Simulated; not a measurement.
Phonons of hypothetical B (space group Cmce) at Γ, S = (0.5, 0.0, 0.0), Y = (0.5, 0.5, 0.0), Z = (0.0, 0.0, 0.5).

hypothetical B (space group Cmce)

```xyz
4
Lattice="1.4627 -2.6532 0.0000 1.4627 2.6532 0.0000 0.0000 0.0000 3.2489" Properties=species:S:1:pos:R:3 pbc="T T T"
B      1.4627     0.8287     1.9168
B      1.4627    -0.8287     1.3321
B      1.4627    -1.8244     2.9566
B      1.4627     1.8244     0.2923
```

All values below come from PBEsol (plane waves to 420 eV, PAW, scalar-relativistic). Harmonic phonons by density-functional perturbation theory on a 14×14×10 k mesh, in cm⁻¹ and rounded to 5; i marks imaginary ones, q is in fractions of the reciprocal vectors of the cell shown, and the three acoustic modes at Γ are left out. The program warned that its band solver left a few bands short of their tolerance. B was placed on the given prototype; in this space group it isn't among the measured cells at hand, so it is a hypothetical phase, unless it forms under other conditions; the measured ambient cells at hand have space group No. 166. B was relaxed with its symmetry unable to fall.

| q | wavenumbers (cm⁻¹) |
|---|---|
| Γ | 355, 455, 585, 670, 675, 815, 820, 890, 955 |
| S = (0.5, 0.0, 0.0) | 425 (×2), 530 (×2), 620 (×2), 755 (×2), 825 (×2), 850 (×2) |
| Y = (0.5, 0.5, 0.0) | 225, 330, 380, 540, 555, 600, 655, 775, 775, 785, 840, 870 |
| Z = (0.0, 0.0, 0.5) | 355 (×2), 365 (×2), 620 (×2), 640 (×2), 740 (×2), 830 (×2) |

The structure shows no imaginary mode at these points (lowest 225 cm⁻¹ at Y = (0.5, 0.5, 0.0)); other wave vectors were not tested.

Highest mode: 955 cm⁻¹ at Γ.
